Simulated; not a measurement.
Ge (β-Sn type, space group No. 141) at seven volumes, LDA in a plane-wave PAW code, shape and atoms relaxed at each. One row is withheld.

```
V (Å³/atom)  P (GPa)
-----------  -------
16.280         10.00
16.817          6.08
17.354          2.77
17.890          0.00
18.427         -2.32
18.964         -4.25
19.500             ?
```

**Question.** Fit the shown pressures and predict the withheld one.

**Answer.** P = (3/2)B₀(x^(7/2) − x^(5/2))[1 + (3/4)(B′ − 4)(x − 1)] with x = (V₀/V)^(2/3). Least squares on the six rows gives V₀ = 17.892 Å³/atom, B₀ = 84.2 GPa, B′ = 4.86. At V = 19.500, x = 0.9442 and P = -5.88 GPa. The run itself gave -5.88 GPa.

Space group I4_1/amd (β-Sn type). This is a known high-pressure phase of the composition, computed here at zero temperature and at the pressures of the table, on both sides of zero. The cell was relaxed with LDA under the symmetry of its start; of distortions, only those at the zone centre were tested, at the zero-pressure volume.

Potentials: the later of the program's two PAW sets.
